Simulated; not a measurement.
Unnamed-code input:

Unnamed-code input:
```yaml
crystal:
  lattice:
    - [2.1967969862, -8.6321419987, 0.0]
    - [2.1967969862, 8.6321419987, 0.0]
    - [0.0, 0.0, 4.2363502718]
  atoms:
    - { symbol: La, position: [0.8942751311, 0.1057248689, 0.75] }
    - { symbol: La, position: [0.1057248689, 0.8942751311, 0.25] }
    - { symbol: Cu, position: [0.6784389073, 0.3215610927, 0.75] }
    - { symbol: Cu, position: [0.3215610927, 0.6784389073, 0.25] }
    - { symbol: Ge, position: [0.5396376219, 0.4603623781, 0.75] }
    - { symbol: Ge, position: [0.4603623781, 0.5396376219, 0.25] }
    - { symbol: Ge, position: [0.248301718, 0.751698282, 0.75] }
    - { symbol: Ge, position: [0.751698282, 0.248301718, 0.25] }
kpoints:
  mp_grid: { grid: [10, 10, 10] }
  band_path:
    path:
      - [[0.0, 0.0, 0.0], [-0.5, 0.5, 0.0], [-0.2661913367, 0.7338086633, 0.0]]  # Γ-Y-C_0
      - [[0.2661913367, 0.2661913367, 0.0], [0.0, 0.0, 0.0], [0.0, 0.0, 0.5], [0.2661913367, 0.2661913367, 0.5]]  # Σ_0-Γ-Z-A_0
      - [[-0.2661913367, 0.7338086633, 0.5], [-0.5, 0.5, 0.5], [-0.5, 0.5, 0.0]]  # E_0-T-Y
      - [[0.0, 0.0, 0.0], [0.0, 0.5, 0.0], [0.0, 0.5, 0.5], [0.0, 0.0, 0.5], [-0.5, 0.5, 0.5]]  # Γ-S-R-Z-T
    npoints: 10
hamiltonian:
  xc: r2scan
  pseudopotentials: { paw: { folder: ./paw }, kind: paw }
scf:
  n_extra_bands: 16
  convergence: { dr2_threshold: 0.0000000001 }
  occupations: { method: gaussian, width: 0.05 }
checkpoint: { write: metal.run }
output:
  forces: true
  stress: true
  eigenvalues: true
  cutoff_correction: 700 eV
  dos:
    e_range: [-15.0, 12.0]
    de: 0.05
    nscf_kmesh: { grid: [15, 15, 15] }
    projected: { site_lists: { cell: [Cu, Ge, La] } }
```

Output (shortened):

```
basis.fft_grid_basis auto: the FFT boxes are laid along the combinations [[1, 1, 0], [0, 1, 0], [0, 0, 1]] of the cell's own vectors, 4.394, 8.907 and 4.236 Å …
La: projections on atomic orbitals take those of the free atom [Kr 4d10] 4f0 5s2 5p6 5d1 6s2, of charge +0.00 (hamiltonian.pseudopotentials.projection_atoms) …
Pseudopotentials: kind: paw
Pseudopotential: La, paw, valence charge 11
Pseudopotential: Cu, paw, valence charge 19
Pseudopotential: Ge, paw, valence charge 14
Functional definition: r2SCAN
Crystal: 8 atoms, lattice volume = 160.668 Å³
Basis set: ecut = 500 eV, 4061 PW (Γ), FFT grids on a1+a2, a2, a3, exchange–correlation on 144×288×128 points (64 copies of the dense FFT grid, shifted against one another)
Bands: 74, of which v1, the nominal top of the filled ones, is band 58 counted from 1 (57 counted from 0)
Symmetry: 8 space group operations
Space group: Cmcm (ITA 63), of the structure as read, at distance tolerance 5.4e-5 Å
k-points: 186 of 1000
PAW frozen core: La, regenerated for the run's functional
PAW frozen core: Cu, regenerated for the run's functional
PAW frozen core: Ge, regenerated for the run's functional
Initial density: superposition of atomic densities (chi_scale 0.1, normalization cell, long waves kept (reshape's long-wave potential 0.15 eV rms))
Initial wavefunctions: pseudopotential atomic-orbital guess
Eigensolver: davidson
Functional: x = r2scan, c = r2scan; τ floored in thin density (d = 2e-4 eV/Å³)
SCF iter   1: F=—  HF=-43021.691244 eV  |F-HF|=—  |Δ(HF+E_count)|=         —  Δρ=4.42e-1  dr2=3.35e2  dr2_τ=9.62e-1  ethr=3.10e-3  ⟨swp⟩=6.2  Hψ=46940  notcnv=0
all-band conjugate gradients solve this SCF's bands
preconditioner: auto → Kerker (q_TF=auto, 2.584 Å⁻¹)
SCF iter   2: F=—  HF=-43054.484225 eV  |F-HF|=—  |Δ(HF+E_count)|=    3.28e1  Δρ=3.40e-1  dr2=9.78e1  dr2_τ=2.39e0  ethr=3.10e-3  ⟨swp⟩=5.7  Hψ=38697  notcnv=0  defer=1728
SCF iter   3: F=—  HF=-43011.266274 eV  |F-HF|=—  |Δ(HF+E_count)|=    4.32e1  Δρ=1.33e-1  dr2=1.68e1  dr2_τ=1.70e-1  ethr=3.10e-3  ⟨swp⟩=4.2  Hψ=43697  notcnv=0  defer=1931
SCF iter   4: F=—  HF=-43009.402386 eV  |F-HF|=—  |Δ(HF+E_count)|=    1.86e0  Δρ=4.99e-2  dr2=3.15e0  dr2_τ=1.04e-2  ethr=3.10e-3  ⟨swp⟩=3.2  Hψ=28751  notcnv=0  defer=1970
SCF iter   5: F=—  HF=-43009.645383 eV  |F-HF|=—  |Δ(HF+E_count)|=   2.43e-1  Δρ=3.75e-2  dr2=1.57e0  dr2_τ=8.79e-3  ethr=2.71e-3  ⟨swp⟩=3.6  Hψ=24047  notcnv=0  defer=1993
SCF iter   6: F=—  HF=-43009.297041 eV  |F-HF|=—  |Δ(HF+E_count)|=   3.48e-1  Δρ=6.36e-3  dr2=1.02e-1  dr2_τ=1.85e-3  ethr=1.36e-3  ⟨swp⟩=2.2  Hψ=16148  notcnv=0  defer=1993
SCF iter   7: F=—  HF=-43009.344265 eV  |F-HF|=—  |Δ(HF+E_count)|=   4.72e-2  Δρ=1.51e-2  dr2=2.80e-1  dr2_τ=5.45e-4  ethr=8.81e-5  ⟨swp⟩=2.7  Hψ=27604  notcnv=0  defer=1985
SCF iter   8: F=—  HF=-43009.336156 eV  |F-HF|=—  |Δ(HF+E_count)|=   8.11e-3  Δρ=7.87e-3  dr2=9.45e-2  dr2_τ=4.88e-4  ethr=8.81e-5  ⟨swp⟩=2.6  Hψ=16845  notcnv=0  defer=1984
SCF iter  19: F=-43009.321753 eV  HF=-43009.321753 eV  |F-HF|=1.46e-11  |Δ(HF+E_count)|=  7.28e-12  Δρ=1.68e-7  dr2=4.77e-11  dr2_τ=3.50e-13  ethr=1.00e-12  ⟨swp⟩=12.6  Hψ=75556  notcnv=0
SCF 1 converged in 19 iterations: F = -43009.321753 eV  dr2 = 4.77e-11
NSCF: frozen V_eff on 114 k-points
NSCF: frozen V_eff on 512 k-points
SCF converged after 19 iterations
Free energy (F): -43009.321753 eV
Harris-Foulkes:  -43009.321753 eV  (|F-HF|=1.46e-11)
Internal energy: -43009.318715 eV  (E = F + TS)
E sigma→0 (E₀):  -43009.320234 eV
Entropy (-TS):   -0.003038 eV (-0.380 meV/atom)
Estimated correction to a cutoff of 700 eV: -0.008073 eV
Fermi energy:    12.857703 eV
--- Per-component energies (eV) ---
  E_band       = -1393.664684
  E_kinetic    = 1264.975201
  E_local      = -22030.702287  (includes V_loc(G=0)·N_el)
  E_nonlocal   = 2833.489839
  E_hartree    = 10095.414240
  E_xc         = -662.282092
  E_vxc        = -776.051332  (∫ρ·V_xc dr)
  E_paw        = -22639.970791  (= ΣΔE_a)
  E_vpaw       = -2918.552814  (= ΣTr[D̂ρ^β])
  E_aug_tail   = 0.000821  (compensation charges beyond the density's cutoff)
  E_vtau       = 42.346548  (kinetic-family band-sum trace: ∫τ·v_τ [+ j·A + Jᵃ·Aᵃ] dr)
  E_ewald      = -11865.434835
  E_core_change = -4.808810  (= ΣΔE_core)
  E_smearing   = -0.003038  (= −TS)
  E_closure    = 0.000000  (closes the sum)
  Σ components = -43009.321753   (vs F -43009.321753, Δ=0.00e0)
  [band-id]    e_kinetic+e_local+e_nonlocal+2·e_hartree+e_vxc+e_vpaw+e_augmentation_tail+e_vtau = -1393.665544   (vs E_band -1393.664684, Δ=-8.60e-4)
--- Forces (eV/Å), atoms counted from 1 ---
  atom   1  La     0.00000000     0.00027222     0.00000000
  atom   2  La     0.00000000    -0.00027222     0.00000000
  atom   3  Cu     0.00000000    -0.00033231     0.00000000
  atom   4  Cu     0.00000000     0.00033231     0.00000000
  atom   5  Ge     0.00000000    -0.00083231     0.00000000
  atom   6  Ge     0.00000000     0.00083231     0.00000000
  atom   7  Ge     0.00000000     0.00019661     0.00000000
  atom   8  Ge     0.00000000    -0.00019661     0.00000000
  max |Σ_I F_I| component: 0.00e0 eV/Å
--- Stress (GPa, compression-positive) ---
       -0.002750       0.000000       0.000000
        0.000000       0.005416       0.000000
        0.000000       0.000000       0.006297
  P = ⅓ Tr σ = 0.0030 GPa (0.030 kbar)
  The stress holds the Pulay correction. Without it, at fixed plane waves, as pw.x and ABINIT print it: P = -0.0311 GPa
  The stress includes an estimate of the error left by incomplete SCF convergence (largest component 0.0001 GPa).
--- Band table (eV; the first three rows and the last of 186) ---
  k-point 0: bands = ["-104.3614", "-104.3614", "-60.2009", "-60.2007", "-60.1817", "-60.1816", "-60.1541", "-60.1540", "-21.1154", "-21.0961", "-12.4039", "-12.3908", "-12.3627", "-12.3273", "-12.2947", "-12.2926", "-12.2836", "-12.2819", "-12.2718", "-12.2639", "-12.2638", "-12.2585", "-12.2535", "-12.2096", "-12.1834", "-12.1639", "-12.1576", "-12.1528", "-12.1408", "-12.1197", "-4.7544", "-4.4126", "-4.3954", "-4.3653", "-4.3016", "-4.2381", "0.8374", "2.0824", "5.1374", "5.8574", "7.9214", "7.9648", "8.0024", "8.4921", "8.9396", "9.0879", "9.0969", "9.1125", "9.2365", "10.0398", "10.1382", "10.4418", "10.5083", "10.6572", "10.6946", "10.8332", "12.2000", "12.3804", "14.1510", "14.2200", "14.2453", "14.2798", "14.4214", "14.8474", "14.9933", "14.9946", "15.0056", "15.0723", "15.1142", "15.2046", "15.2910", "15.3037", "15.4437", "15.6542"]
  k-point 1: bands = ["-104.3614", "-104.3614", "-60.2009", "-60.2007", "-60.1817", "-60.1816", "-60.1541", "-60.1540", "-21.1133", "-21.0949", "-12.4009", "-12.3889", "-12.3677", "-12.3286", "-12.2939", "-12.2892", "-12.2822", "-12.2813", "-12.2752", "-12.2646", "-12.2631", "-12.2571", "-12.2544", "-12.2106", "-12.1885", "-12.1668", "-12.1546", "-12.1520", "-12.1364", "-12.1200", "-4.7395", "-4.4073", "-4.4070", "-4.3623", "-4.3260", "-4.2775", "0.9383", "2.1430", "5.1757", "5.6614", "7.8051", "7.9569", "8.1253", "8.5194", "8.9294", "9.0662", "9.0828", "9.1093", "9.2460", "9.4079", "10.1880", "10.2014", "10.5106", "10.6942", "10.8132", "11.4407", "12.3101", "12.5963", "13.8813", "13.9180", "14.1364", "14.2467", "14.2721", "14.9245", "14.9451", "14.9758", "15.0380", "15.1297", "15.1298", "15.1961", "15.2861", "15.3291", "15.4587", "15.5338"]
  k-point 2: bands = ["-104.3614", "-104.3614", "-60.2009", "-60.2007", "-60.1817", "-60.1816", "-60.1541", "-60.1540", "-21.1075", "-21.0919", "-12.3920", "-12.3837", "-12.3753", "-12.3324", "-12.3041", "-12.2917", "-12.2851", "-12.2798", "-12.2667", "-12.2606", "-12.2596", "-12.2564", "-12.2534", "-12.2138", "-12.1996", "-12.1711", "-12.1497", "-12.1494", "-12.1292", "-12.1210", "-4.6993", "-4.4642", "-4.3930", "-4.3759", "-4.3633", "-4.3548", "1.2285", "2.3270", "5.0977", "5.2315", "7.5257", "8.0570", "8.2781", "8.5883", "8.8939", "8.9232", "8.9899", "9.0752", "9.0959", "9.2659", "9.7803", "10.3192", "10.5246", "10.7811", "10.9938", "11.9757", "11.9848", "13.2847", "13.3893", "13.4805", "13.8601", "14.0520", "14.4730", "14.8231", "14.8943", "14.9585", "15.0567", "15.1712", "15.1794", "15.1998", "15.2747", "15.3640", "15.4186", "15.4550"]
  k-point 185: bands = ["-104.3614", "-104.3614", "-60.2008", "-60.2008", "-60.1817", "-60.1817", "-60.1540", "-60.1540", "-21.0881", "-21.0881", "-12.3622", "-12.3622", "-12.3561", "-12.3561", "-12.3398", "-12.3398", "-12.2792", "-12.2792", "-12.2695", "-12.2695", "-12.2383", "-12.2383", "-12.2328", "-12.2328", "-12.1916", "-12.1916", "-12.1428", "-12.1428", "-12.1231", "-12.1231", "-4.6974", "-4.6974", "-4.4344", "-4.4344", "-4.3452", "-4.3452", "2.9353", "2.9353", "3.6219", "3.6219", "8.2836", "8.2836", "8.5280", "8.5280", "8.7514", "8.7514", "9.1622", "9.1622", "9.2165", "9.2165", "9.7026", "9.7026", "10.4199", "10.4199", "10.9189", "10.9189", "12.3774", "12.3774", "12.7784", "12.7784", "14.1595", "14.1595", "14.9861", "14.9861", "14.9923", "14.9923", "15.2202", "15.2202", "15.2512", "15.2512", "15.2754", "15.2754", "15.2845", "15.2845"]
  band table: 74 of 74 bands, residual norms ≤ 1.0e-3 eV
```

Cost: about 11 core-minutes (a rough figure) on shared cores.

The workflow started from a Materials Project entry (that database holds measured and hypothetical structures alike); the Crystallography Open Database copy checked does not list it. Whether it is the stable phase at ambient conditions was not checked. The r²SCAN relaxation kept the symmetry of its start; whether a distortion lowers the energy is not shown. No spin polarisation was allowed. Spin–orbit coupling is left out wherever it is not named.

Potentials: the earlier of the program's two PAW sets. The files were generated under PBE; for other functionals the program regenerates the frozen cores, and for LDA and PBEsol the local potential too.

The unnamed code is a plane-wave DFT program.
